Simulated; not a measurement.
GaAs in space group P6_3mc (No. 186; Ga on 2b, As on 2b, Ga on 2a, As on 2a) under volume change, r²SCAN in a plane-wave PAW code, shape and atoms relaxed at each volume.

| V (Å³/atom) | E − E(relaxed) (meV/atom) | P (GPa) | gap on the k-mesh (eV) |
|---|---|---|---|
| 20.690 | 49.5 | 8.45 | 1.48 |
| 21.372 | 20.7 | 5.15 | 1.40 |
| 22.055 | 4.9 | 2.36 | 1.22 |
| 22.737 | 0.0 | 0.00 | 0.97 |
| 23.419 | 4.4 | -2.00 | 0.73 |
| 24.101 | 16.6 | -3.68 | 0.51 |
| 24.783 | 35.4 | -5.11 | 0.30 |

Problem. What does a third-order Birch–Murnaghan fit give for V₀, B₀ and B′?

Solution. V₀ = 22.74 Å³/atom, B₀ = 72.2 GPa, B′ = 4.6.

The start of the workflow was typed in or built on a structure type; the Crystallography Open Database copy checked does not list it. It is not the phase usual at ambient conditions (space group No. 216). The r²SCAN relaxation kept the symmetry of its start; its stability against distortions is not shown here. Scalar-relativistic: spin–orbit coupling is off unless named, which matters more the heavier the elements.

Potentials: the later of the program's two PAW sets.
